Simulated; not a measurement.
Each is relaxed and computed with r²SCAN in a plane-wave PAW code. Which is the only one with a gap?
A. Si3P4, I-43d (Si on 12a, P on 16c)
B. BP, CsCl type
C. InP, P4_2/mnm (In on 4g, P on 4f)
D. InSb, NiAs type

C, InP, P4_2/mnm (In on 4g, P on 4f). InP: gap 1.16 eV; BP: metal; Si3P4: metal; InSb: metal. Constructed cells (a structure type filled with these elements, in neither database checked): Si3P4, I-43d (Si on 12a, P on 16c). Typed or built starts, not in the databases checked: InP, P4_2/mnm (In on 4g, P on 4f); BP, CsCl type; InSb, NiAs type. Not the usual ambient phase: InP, P4_2/mnm (In on 4g, P on 4f); BP, CsCl type; InSb, NiAs type. Unstable at this level: BP, CsCl type. All cells were relaxed under the symmetry of their starts (and spin orders); stability against distortions was not tested throughout. Spin–orbit coupling is left out wherever it is not named.

Potentials: the earlier of the program's two PAW sets. The files were generated under PBE; for other functionals the program regenerates the frozen cores, and for LDA and PBEsol the local potential too.
